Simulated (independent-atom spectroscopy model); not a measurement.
Simulated: angle-resolved photoelectron peak ratio of a uniform film on a substrate, with effective attenuation lengths from TPP-2M inelastic mean free paths (nominal band gaps) corrected for elastic scattering by the single-scattering albedo, Dirac-Hartree-Slater cross sections, magic-angle geometry in the dipole approximation. Angles are from the surface normal. Film SnO₂ (6.62 g/cm³) on Si (2.33 g/cm³), photon energy 9251.7 eV, peaks Sn 2p3/2 (film) and Si 1s (substrate).

Attenuation lengths: 6.37 nm for the film peak in the film, 8.54 nm for the substrate peak in the film and 12.1 nm in the substrate.

**Question.** The model is R = R∞·[1 − exp(−d/(L_f cos θ))]/exp(−d/(L_s cos θ)), with L_f and L_s the lengths of the film and substrate peaks in the film, and R∞ = 1.844 the ratio of the two bulk signals. How thick is the film?

```
emission angle (°)  film/substrate ratio
                 0                 0.985
                10                  1.00
                20                  1.06
                30                  1.16
                40                  1.34
                45                  1.47
                50                  1.66
                55                  1.91
```

**Answer.** d = 3.0 nm. At normal emission 1 − exp(−d/L_f) = 0.376 and exp(−d/L_s) = 0.704, which gives R ≈ 0.985.
